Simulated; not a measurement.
Sn (body-centred tetragonal, I4/mmm) at seven volumes, r²SCAN in a plane-wave PAW code, shape and atoms relaxed at each. One row is withheld.

```
V (Å³/atom)  P (GPa)
-----------  -------
24.896          6.01
25.717          3.64
26.538          1.66
27.359         -0.01
28.179             ?
29.000         -2.59
29.821         -3.61
```

Question: Fit the shown pressures and predict the withheld one.

Answer: Third-order Birch–Murnaghan: P = (3/2)B₀(x^(7/2) − x^(5/2))[1 + (3/4)(B′ − 4)(x − 1)] with x = (V₀/V)^(2/3). Least squares on the six rows gives V₀ = 27.354 Å³/atom, B₀ = 51.08 GPa, B′ = 4.71. At V = 28.179, x = 0.9804 and P = -1.42 GPa. The run itself gave -1.43 GPa.

In this cell c is much longer than a, so it is not the high-pressure body-centred tetragonal phase of tin, whose c is slightly shorter than a. Nor is it white tin (I4₁/amd): it is a hypothetical structure, and the fitted volume and bulk modulus are not those of real tin. The runs are static, without thermal motion. Symmetry was held in the r²SCAN relaxation. The shear constant C₆₆ comes out slightly negative (-2.3 GPa) on a 25×25×25 k-mesh, which hints at a mechanical instability, but shear constants of metals are sensitive to mesh and smearing, and neither was varied here. Spin–orbit coupling is left out wherever it is not named.

Potentials: the earlier of the program's two PAW sets.
